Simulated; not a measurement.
Trial structure of Ta3Ru2, not yet relaxed:

```cif
data_structure
_symmetry_space_group_name_H-M 'P-62m'
_symmetry_Int_Tables_number 189
_cell_length_a 5.0202
_cell_length_b 5.0202
_cell_length_c 4.1845
_cell_angle_alpha 90.000
_cell_angle_beta 90.000
_cell_angle_gamma 120.000
_cell_volume 91.33
loop_
_atom_site_label
_atom_site_type_symbol
_atom_site_symmetry_multiplicity
_atom_site_Wyckoff_symbol
_atom_site_fract_x
_atom_site_fract_y
_atom_site_fract_z
_atom_site_occupancy
Ta1 Ta 3 g 0.22803 0.00000 0.50000 1
Ru1 Ru 2 d 0.33333 0.66667 0.50000 1
```

Computed with DFT PBE, scalar-relativistic, plane waves, PAW. Settings: cutoff 420 eV, Γ-centred mesh 6×6×4 on the computed 5-atom cell, Gaussian smearing of 0.10 eV; no spin polarisation.

Energies over the elements count from the elements' standard structures at the same level, with no fitted energy shifts.

Problem. How far from equilibrium is it?

Solution. The pressure is 170.0 GPa (the mean over three directions, positive in compression), the largest force is 13.23 eV/Å, and the energy is +7.54 eV/atom against the elements. The shortest distance is 1.98 Å.

Problem. Is it a good guess?

Solution. A poor one: relaxing gains about 6.6 eV/atom (the start's value is from the coarse mesh, so the gain is rough) in 28 ionic steps and ends at +0.96 eV/atom on the finer mesh. The symmetry stays P-62m (No. 189). The volume per atom grows by 9.8 %, from 18.3 to 20.1 Å³. The shortest distance goes from 1.98 Å (Ta–Ta) to 2.43 Å (Ta–Ru). The ratio c/a of the conventional cell changes by a factor of 0.52. Conventional cell: a = 6.426 Å, c = 2.805 Å. Ta is surrounded by 2 Ru at 2.43 Å and 4 Ta at 2.81–2.85 Å; around Ru lie 3 Ta at 2.43 Å and 2 Ru at 2.81 Å.

The last run used a 6×6×14 mesh (in the run's order of axes) for its 5-atom cell and Gaussian smearing of 0.10 eV. These runs have no spin–orbit coupling, which can matter for Ta. The relaxation can't lower the symmetry of the start, and the grade says only how near the guess is to its own end. Symmetry constrained the relaxation, so the result can be a saddle point. Another cell of Ta3Ru2 relaxed alike, in P4/mmm (a Materials Project cell), lies 1.23 eV/atom lower, so this cell isn't the stable form at this level.

Wall times, where recorded: PBE single point (2 runs, 5 atoms), 7.6 to 19 s each; PBE cell relaxation (4 runs, 5 to 10 atoms), 28 s to 6.7 min each. They ran on one thread of Arm Neoverse V2. Launch command: `dft run input.yaml --threads 1 --pin off --max-ram 2560MiB --backend cpu --events-out ev --progress --plain --runs-dir out`. Each time covers all that its run computed. The hosts were shared, so the times are rough. The program was a development build.
